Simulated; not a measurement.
The relaxed structure here is a generated cell of ZrRh: the first start was made by placing the elements on the sites of a structure type, and the end was not matched to a known phase here, so it may be hypothetical.

The end point of a relaxation of ZrRh. Space group P6₃/mmc (No. 194), NiAs type. Calculation: PBE (plane waves to 420 eV, PAW, scalar-relativistic).

```xyz
4
Lattice="4.0507 0.0000 0.0000 -2.0253 3.5080 0.0000 0.0000 0.0000 5.5593" Properties=species:S:1:pos:R:3 pbc="T T T"
Rh     0.0000     0.0000     2.7797
Rh     0.0000     0.0000     0.0000
Zr     2.0253     1.1693     4.1695
Zr     0.0000     2.3387     1.3898
```

```yaml
volume_per_atom: 19.75 Å³
band_gap: zero (metallic)
Density of states at the Fermi level: about 0.66 states/eV/atom (0.05 eV Fermi–Dirac broadening, 13×13×9 k-mesh)
shortest_distances: Rh–Zr 2.72 Å; Rh–Rh 2.78 Å
k-mesh: 13×13×9
```

Band energies at high-symmetry points (eV from the Fermi level; labels of this space group; no spin-orbit coupling), from −5 eV up to 1.3 eV:

```
point                                                                                       energies
-----  ---------------------------------------------------------------------------------------------
Γ                      -4.45 -4.23 -4.23 -3.89 -3.89 -2.65 -2.65 -2.53 -2.50 -1.27 -1.27 -0.13 -0.13
M            -4.93 -4.18 -3.83 -3.48 -3.46 -2.82 -2.66 -2.53 -2.07 -1.88 -1.33 -1.21 -0.50 0.11 0.39
K         -4.60 -3.94 -3.94 -3.71 -3.71 -3.13 -2.26 -2.26 -1.86 -1.86 -1.55 0.03 0.03 0.48 0.48 0.48
A                            -4.68 -4.68 -3.36 -3.36 -3.36 -3.36 -3.30 -3.30 -3.23 -3.23 -3.23 -3.23
L      -3.83 -3.83 -3.43 -3.43 -3.02 -3.02 -2.64 -2.64 -2.43 -2.43 -2.19 -2.19 -0.21 -0.21 0.92 0.92
H      -3.35 -3.35 -3.17 -3.17 -2.86 -2.86 -2.78 -2.78 -2.54 -2.54 -2.25 -2.25 -1.17 -1.17 1.27 1.27
```

No spin polarisation in the result.

The run could not lose the symmetry of its start, so the end can be a saddle point.

It was reached from a disturbed copy of a F-43m (No. 216) cell (zinc blende type), against which it lies -0.95 eV/atom.
